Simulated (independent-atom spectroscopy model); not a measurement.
k-ratios are calculated against notional pure-element standards by Monte Carlo with 8000 tracks; absorption is included, secondary fluorescence is not, and H to Be give no line.

Question: At 20 keV and take-off angle 40° a compound of density 8.59 g/cm³ gives the k-ratios Lu Lα 0.331, Ga Kα 0.592, Co Kα 0.0650. It holds only these elements. What is its simplest formula?

Answer: The composition follows by iterating the matrix correction: Lu₂Ga₈Co, with mass fractions Lu 36.2 %, Ga 57.7 %, Co 6.1 %. The matrix corrections, mass fraction over k-ratio, are Lu 1.09, Ga 0.97, Co 0.94; the escaping fractions of the generated X-rays are Lu 0.97, Ga 0.96, Co 0.95.

Run: 0.62 s of CPU time on 1 thread of Intel(R) Xeon(R) Processor @ 2.60GHz (shared host), peak memory 0.87 GiB. The time includes the standards where they had not yet been cached.
